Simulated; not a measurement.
Values for one crystal, relaxed and computed with plane-wave PAW PBEsol; other levels are named.

```yaml
volume_per_atom: 15.04 Å³
electronic_character: metallic (no gap)
Young's modulus: 201 GPa
Gap with spin–orbit coupling: none (metallic)
mechanical_stability: stable (all eigenvalues of C positive)
Density of states at the Fermi level: 2.0 states/eV per atom (mean over ±0.08 eV)
Pressure derivative B′: 5.4
```

Question: Pick the material that matches.
A. Ni, fcc (Cu type)
B. Pt, fcc (Cu type)
C. Ag, fcc (Cu type)
D. Cu, fcc (Cu type)

Answer: B, Pt, fcc (Cu type)

Space group Fm-3m (fcc (Cu type)). The cell was relaxed with PBEsol under the symmetry of its start. The run is not spin-polarised. On the denser mesh and wider smearing of the elastic run this cell carries a stress of 0.4 GPa. Spin–orbit coupling is left out wherever it is not named.

Potentials: the earlier of the program's two PAW sets. The files were generated under PBE; for other functionals the program regenerates the frozen cores, and for LDA and PBEsol the local potential too.
